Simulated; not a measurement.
In plane-wave PAW PBE, Ta₂Si in the tetragonal phase (I4/mcm; Ta on 8h, Si on 4a) relaxes to a = 6.194 Å, c = 5.083 Å. Against the elements it lies at -0.56 eV/atom, with no fitted shifts.

Electronic character: metallic (no gap).

The workflow started from a Materials Project entry (that database holds measured and hypothetical structures alike); the Crystallography Open Database copy checked does not list it. Whether it is the stable phase at ambient conditions was not checked. Symmetry was held in the PBE relaxation; its stability against distortions is not shown here. No spin polarisation was allowed. The references are the lowest solids computed at this level, not always the standard phases. Spin–orbit coupling is left out wherever it is not named.

Potentials: the earlier of the program's two PAW sets.
